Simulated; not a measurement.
In₂O₃ (corundum, space group No. 167) at seven volumes, PBEsol (plane waves, PAW), shape and atoms relaxed at each. One row is withheld.

| V (Å³/atom) | P (GPa) | gap on the k-mesh (eV) |
|---|---|---|
| 11.603 | 18.36 | 1.62 |
| 11.985 | 11.38 | 1.47 |
| 12.368 | 5.29 | 1.29 |
| 12.751 | 0.00 | 1.11 |
| 13.133 | ? | ? |
| 13.516 | -8.39 | 0.75 |
| 13.898 | -11.66 | 0.58 |

Fit the shown pressures and predict the withheld one.

P = (3/2)B₀(x^(7/2) − x^(5/2))[1 + (3/4)(B′ − 4)(x − 1)] with x = (V₀/V)^(2/3). Least squares on the six rows gives V₀ = 12.754 Å³/atom, B₀ = 161 GPa, B′ = 3.95. At V = 13.133, x = 0.9807 and P = -4.45 GPa. The run itself gave -4.54 GPa.

Do the same for the gap.

A parabola in y = ln(V/V₀) gives E_g = 1.11 + (-5.9)y + (-5)y² eV; at y = 0.0293 that is 0.94 eV. The run gave 0.93 eV.

Space group R-3c (corundum). The first step of the workflow began from a Materials Project structure, measured or hypothetical; the Crystallography Open Database files this formula in space group No. 167, but the cells were not matched. It is not the phase usual at ambient conditions (space group No. 206). The PBEsol relaxation kept the symmetry of its start; whether a distortion lowers the energy is not shown. Spin–orbit coupling is left out wherever it is not named.

Potentials: the earlier of the program's two PAW sets. The files were generated under PBE; for other functionals the program regenerates the frozen cores, and for LDA and PBEsol the local potential too.
